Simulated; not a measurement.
**ZrS3: a jump of Na**

These are results of an electronic-structure code, DFT PBE+D3(BJ), scalar-relativistic, plane waves, PAW, not measurements. Run with 420 eV cutoff, 3×3×2 k-mesh, shifted by half a step, Gaussian smearing of 0.02 eV, no spin polarisation.

Host crystal, relaxed:

```
Zr S
1.0
     5.08551    0.00000    0.02186
     0.00000    3.60947    0.00000
    -1.12838    0.00000    8.82803
Zr S
2 6
Direct
  0.28340 0.75000 0.65636
  0.71660 0.25000 0.34364
  0.87898 0.75000 0.16424
  0.12102 0.25000 0.83576
  0.23771 0.25000 0.44418
  0.76229 0.75000 0.55582
  0.52967 0.25000 0.83062
  0.47033 0.75000 0.16938
```

In a supercell of 16 host sites with charge +1, interstitial Na hops to an equivalent place, moving 2.68 Å between the relaxed ends. Climbing-image nudged elastic band at fixed cell with images 0 (start) to 6 (end), the path measured over all atoms, converged to 0.05 eV/Å; the order of the saddle wasn't checked, and the small cell leaves errors of about a tenth of an eV. At the top the atom squeezes straight between two others, where symmetry can hold a band on a ridge, so a bent path, such as one by way of a neighbouring hole, may have a much lower barrier.

Supercell rows in host cell vectors: -1 1 0; -1 -1 0; 0 0 1. Na was set at (0.333, 0.750, 0.917) of the host cell.

At the relaxed start Na has 1 S at 2.48 Å, 2 S at 2.57 Å, 2 S at 2.59 Å, 1 S at 2.97 Å.

(1) How high is the barrier, and where does the atom pass?

Results:

(1) 0.74 eV at image 3, where Na has 2 S at 2.33 Å, 2 S at 2.83 Å, 2 S at 3.11 Å.

Cost: 1 run of about 21 core-minutes, on Intel Xeon Processor @ 2.50GHz (Skylake/Cascade Lake) (shared hosts).